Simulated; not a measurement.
# Phonons of KCmO2 in the NaFeO2-type structure

Method: PBEsol, scalar-relativistic; collinear spin; PAW, 420 eV, Gaussian smearing of 0.05 eV; PAW files: the program's generated set soft_2.

```yaml
crystal:
  lattice:
    - [1.77438, 1.02444, 6.18897]
    - [-1.77438, 1.02444, 6.18897]
    - [0.00000, -2.04888, 6.18897]
  atoms:
    - { symbol: K, position: [0.50000, 0.50000, 0.50000] }
    - { symbol: Cm, position: [0.00000, 0.00000, 0.00000] }
    - { symbol: O, position: [0.26923, 0.26923, 0.26923] }
    - { symbol: O, position: [0.73077, 0.73077, 0.73077] }
```

The start was a prototype's sites filled with these elements, not a measured cell.

Moments typed, the run going on from the state of an earlier one (μB, in the order of the atoms): 0.0, 6.93, 0.0, 0.0.

The spin moment ends at 7.00 μB for each cell as shown.

Force constants come from finite displacements in a 2×2×2 supercell (the unit cell's 8×8×8 k-mesh, folded to it); the long-range dipole term is included. Masses typed (u): Cm 247.0. Points in reciprocal vectors of this cell: Γ = (0.000, 0.000, 0.000), T = (0.500, 0.500, 0.500), H2 = (0.815, 0.185, 0.500), H0 = (0.500, -0.185, 0.185), L = (0.500, 0.000, 0.000), S0 = (0.342, -0.342, 0.000), S2 = (0.658, 0.000, 0.342), F = (0.500, 0.000, 0.500).

Frequencies at the named points (cm⁻¹, imaginary ones negative):
```tsv
point	ω (cm⁻¹)
Γ	0 0 0 88 88 172 172 206 325 325 426 437
T	34 34 73 89 89 175 175 191 323 323 420 444
H2	64 114 115 141 152 158 269 287 293 329 344 372
H0	64 114 115 141 152 158 269 287 293 329 344 372
L	76 80 107 149 152 165 223 286 306 309 315 449
S0	65 114 115 144 150 158 268 290 292 337 340 369
S2	65 114 115 144 150 158 268 290 292 337 340 369
F	61 77 106 127 163 176 222 252 311 311 313 459
```

(1) Is the structure dynamically stable along this path, and where does the spectrum end?

(2) What does the harmonic approximation give for the vibrational free energy, entropy and heat capacity?

Answers:

(1) Yes: no branch is imaginary beyond numerical noise. The highest frequency is 459 cm⁻¹, between F and Γ. Points that don't fit the supercell are interpolated. At Γ the polar modes depend on the direction of approach; the table gives the limit along the path's first leg.

(2) Zero-point energy 40.2 meV/atom.
```tsv
T (K)	F_vib (meV/atom)	S (J/K per mole of atoms)	C_V (J/K per mole of atoms)
100	36.4	9.6	13.0
200	20.2	21.2	19.9
300	-6.4	29.8	22.4
400	-40.9	36.4	23.4
500	-81.4	41.7	24.0
600	-126.9	46.1	24.2
700	-176.7	49.8	24.4
800	-230.0	53.1	24.5
900	-286.6	56.0	24.6
1000	-346.0	58.6	24.7
```

The highest mode, 459 cm⁻¹, is worth 660 K. At 300 K the heat capacity has reached 90 % of the classical limit 3R = 24.9 J/K per mole of atoms, since the stiffer modes are still partly frozen out.

No spin–orbit coupling, a notable omission for heavy elements. Site moments are of spin, integrated over atomic spheres. Only parallel moments were tried, so the real magnetic order may be another.

Run time: the PBEsol phonon run behind this needed 22 min on 4 threads (processor not recorded). The program was a development build.
